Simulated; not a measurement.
Total density of states per atom from DFT-r²SCAN with PAW potentials, in 0.25 eV bins, energy from the valence-band maximum:

| E (eV) | states/eV/atom |
|---|---|
| -7.85 | 0.00 |
| -7.60 | 0.00 |
| -7.35 | 0.00 |
| -7.10 | 0.00 |
| -6.85 | 0.00 |
| -6.60 | 0.00 |
| -6.35 | 0.00 |
| -6.10 | 0.00 |
| -5.85 | 0.35 |
| -5.60 | 0.45 |
| -5.35 | 0.56 |
| -5.10 | 0.64 |
| -4.85 | 0.29 |
| -4.60 | 0.19 |
| -4.35 | 0.34 |
| -4.10 | 0.59 |
| -3.85 | 0.62 |
| -3.60 | 0.71 |
| -3.35 | 0.52 |
| -3.10 | 0.82 |
| -2.85 | 1.06 |
| -2.60 | 0.69 |
| -2.35 | 0.82 |
| -2.10 | 0.78 |
| -1.85 | 0.97 |
| -1.60 | 0.89 |
| -1.35 | 0.64 |
| -1.10 | 0.74 |
| -0.85 | 0.80 |
| -0.60 | 0.69 |
| -0.35 | 0.50 |
| -0.10 | 0.18 |
| 0.15 | 0.00 |
| 0.40 | 0.00 |
| 0.65 | 0.00 |
| 0.90 | 0.00 |
| 1.15 | 0.00 |
| 1.40 | 0.04 |
| 1.65 | 0.31 |
| 1.90 | 0.74 |
| 2.15 | 0.76 |
| 2.40 | 0.80 |
| 2.65 | 0.63 |
| 2.90 | 0.54 |
| 3.15 | 0.62 |
| 3.40 | 0.49 |
| 3.65 | 0.65 |
| 3.90 | 0.75 |
| 4.15 | 0.59 |
| 4.40 | 0.80 |
| 4.65 | 0.93 |
| 4.90 | 0.83 |
| 5.15 | 1.03 |
| 5.40 | 0.74 |
| 5.65 | 0.53 |
| 5.90 | 0.33 |
| 6.15 | 0.17 |

Task: Which of these materials gives this?
A) Ti2Te2P, R-3m (Ti on 6c, Te on 6c, P on 3a)
B) In2Si2O7, C2/m (Pearson symbol mS22)
C) AlCo, nearly CsCl type
D) Al2Te5, C2/m (Al on 4i, Te on 4i, Te on 2a, Te on 4i)

Result: D, Al2Te5, C2/m (Al on 4i, Te on 4i, Te on 2a, Te on 4i). Top 1 eV of the valence band: Te 5p 90 %. Bottom 1 eV of the conduction band: Te 5p 71 %, Al 3s 10 %, Al 3p 9 %, outside the projected shells 6 %. Projections are on Löwdin-orthogonalised atomic valence shells; empty p or d shells of many metals are not among them.

The workflow started from a Materials Project entry (that database holds measured and hypothetical structures alike); the Crystallography Open Database copy checked does not list it. Whether it is the stable phase at ambient conditions was not checked. The cell was relaxed with r²SCAN under the symmetry of its start; its stability against distortions is not shown here. A crystal of weakly bound layers computed without a dispersion correction: the cell and the soft elastic constants depend strongly on that. Spin–orbit coupling is left out wherever it is not named.

Potentials: the later of the program's two PAW sets.
